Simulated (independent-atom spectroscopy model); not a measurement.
Angle-resolved photoemission from 4.2 nm MgO on Si

Calculated: angle-resolved photoelectron peak ratio of a uniform film on a substrate, with effective attenuation lengths from TPP-2M inelastic mean free paths (nominal band gaps) corrected for elastic scattering by the single-scattering albedo, Dirac-Hartree-Slater cross sections, magic-angle geometry in the dipole approximation. Angles are from the surface normal. Film MgO (3.39 g/cm³) on Si (2.33 g/cm³), photon energy 9251.7 eV, peaks Mg 1s (film) and Si 1s (substrate).

Attenuation lengths: 13.0 nm for the film peak in the film, 12.3 nm for the substrate peak in the film and 12.1 nm in the substrate.

The ratio is R = R∞·[1 − exp(−d/(L_f cos θ))]/exp(−d/(L_s cos θ)), with L_f and L_s the first two lengths and R∞ = 0.5890 the ratio of the bulk signals, which holds the third.

```
emission angle (°)  film/substrate ratio
                 0                 0.229
                10                 0.233
                20                 0.246
                30                 0.272
                40                 0.317
                45                 0.350
                50                 0.396
                55                 0.460
```
